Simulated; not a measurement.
MgS:
```
MgS
1.0
    0.00000     2.59704     2.59704
    2.59704     0.00000     2.59704
    2.59704     2.59704     0.00000
Mg S
1 1
Direct
  0.50000   0.50000   0.50000
  0.00000   0.00000   0.00000
```

Relaxed with HSE06.

**Question.** Give charges and volumes of the independent atoms from Bader basins, HSE06 (plane waves, PAW).

**Answer.** 

```csv
atom,Bader charge (e),Bader volume (Å³)
Mg1,+1.70,5.6
S2,-1.70,29.4
```

Space group Fm-3m (rock salt). A tenorite-type starting cell turned into rock salt on relaxation with PBEsol, and was then relaxed with HSE06 under that symmetry. The volume per formula unit moved by -30 % from the tenorite-type start.

Potentials: the later of the program's two PAW sets.
